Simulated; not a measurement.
TiO₂ in space group Pbcn (No. 60; Ti on 4c, O on 8d) under volume change, DFT-r²SCAN with PAW potentials, shape and atoms relaxed at each volume.

```tsv
V (Å³/atom)	E − E(relaxed) (meV/atom)	P (GPa)	gap on the k-mesh (eV)
9.300	69.1	25.86	3.34
9.607	___	___	___
9.914	6.9	7.43	3.15
10.220	0.0	0.01	3.05
10.527	___	___	___
10.834	23.3	-11.40	2.88
11.140	49.0	-15.28	2.86
```

Question: Some entries are withheld; supply them.

Answer: 
- 10.527, E − E(relaxed) (meV/atom): 6.2
- 10.527, P (GPa): -6.28
- 10.527, gap on the k-mesh (eV): 2.96
- 9.607, E − E(relaxed) (meV/atom): 29.2
- 9.607, P (GPa): 16.03
- 9.607, gap on the k-mesh (eV): 3.27

Question: What does a third-order Birch–Murnaghan fit give for V₀, B₀ and B′?

Answer: V₀ = 10.22 Å³/atom, B₀ = 221 GPa, B′ = 4.7.

This is a known high-pressure phase of the composition, computed here at zero temperature, at the pressures listed. Symmetry was held in the r²SCAN relaxation; its stability against distortions is not shown here. No spin polarisation was allowed.

Potentials: the later of the program's two PAW sets.
